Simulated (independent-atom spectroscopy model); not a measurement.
**Photoelectron survey of Ge₃Mo₅**

Material: Ge₃Mo₅, density 9.623 g/cm³ (from a DFT-relaxed cell). Simulated survey. Each area is atoms × Dirac-Hartree-Slater cross section × dipole angular factor (unpolarised light) × TPP-2M mean free path, with flat transmission and tabulated elemental binding energies, so there are no chemical shifts. The TPP-2M gap parameter is set to 0, which shortens the paths if the solid is an insulator. At this photon energy non-dipole terms are ignored and TPP-2M is extrapolated. Listed are full shells bound by more than 14 eV, with kinetic energy above 150 eV and area above 1 % of the strongest (a doublet is listed only if both partners pass the cuts on binding and kinetic energy, and then whole if its stronger partner passes 1 %); Auger lines and the 2s levels of N, O and F are left out, and shallow levels are bands in real solids.

Conditions: photon energy 2984.3 eV, 90° between source and analyser.

```
binding energy (eV)  assignment  relative intensity
               29.2    Ge 3d5/2                 1.4
               29.8    Ge 3d3/2                0.94
               35.5    Mo 4p3/2                 7.1
               37.6    Mo 4p1/2                 3.8
               63.2       Mo 4s                 5.0
              120.8    Ge 3p3/2                 9.1
              124.9    Ge 3p1/2                 4.8
              180.1       Ge 3s                 7.7
              227.9    Mo 3d5/2                18.9
              231.1    Mo 3d3/2                13.3
              394.0    Mo 3p3/2                45.6
              411.6    Mo 3p1/2                24.0
              506.3       Mo 3s                25.0
             1217.0    Ge 2p3/2                54.6
             1248.1    Ge 2p1/2                28.4
             1414.6       Ge 2s                30.2
             2520.0    Mo 2p3/2               100.0
             2625.0    Mo 2p1/2                44.5
```

Task: How do the shares of the listed intensity compare with the atomic fractions?

Result: Mo: 67.7 % of the intensity, 62.5 % of the atoms; Ge: 32.3 % of the intensity, 37.5 % of the atoms. Subshell cross sections and mean free paths differ from peak to peak.
